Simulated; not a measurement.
Formation energies at 0 K from the unnamed program at the PBE level (PAW), against the elements in the same set-up, with no fitted corrections:

```json
[
 {"phase": "GeMo, P-6m2 (Mo on 1a, Ge on 1f)", "ΔH_f (eV/atom)": "-0.053"},
 {"phase": "Ge2Mo, MoSi2 or CaC2 type", "ΔH_f (eV/atom)": "-0.140"},
 {"phase": "GeMo3, Fm-3m (Ge on 4a, Mo on 4b, Mo on 8c)", "ΔH_f (eV/atom)": "0.110"},
 {"phase": "GeMo2, P4/nmm (Mo on 2a, Mo on 2c, Ge on 2c)", "ΔH_f (eV/atom)": "0.034"}
]
```

**Question.** Is GeMo2, P4/nmm (Mo on 2a, Mo on 2c, Ge on 2c) stable against these phases and the elements?

**Answer.** The lowest competing mixture is 0.50 Mo + 0.50 Ge2Mo (fractions of atoms) at -0.070 eV/atom, so it lies 104 meV/atom above it and would decompose. Known Mo–Ge compounds such as Mo3Ge (A15 type) and Mo5Ge3 are not among these phases; adding phases could only raise this distance, not make GeMo2 stable.

Constructed cells (a structure type filled with these elements, in neither database checked): GeMo2, P4/nmm (Mo on 2a, Mo on 2c, Ge on 2c); GeMo, P-6m2 (Mo on 1a, Ge on 1f); GeMo3, Fm-3m (Ge on 4a, Mo on 4b, Mo on 8c). Standing as an ambient phase not checked: Ge2Mo, MoSi2 or CaC2 type. All cells were relaxed under the symmetry of their starts (and spin orders); stability against distortions was not tested throughout. Rows with no word on spin ran without spin polarisation. Scalar-relativistic: spin–orbit coupling is off unless named, which matters more the heavier the elements.

Potentials: the later of the program's two PAW sets.

Formation energies count from the lowest solids of the elements computed at the same level, not from gases.
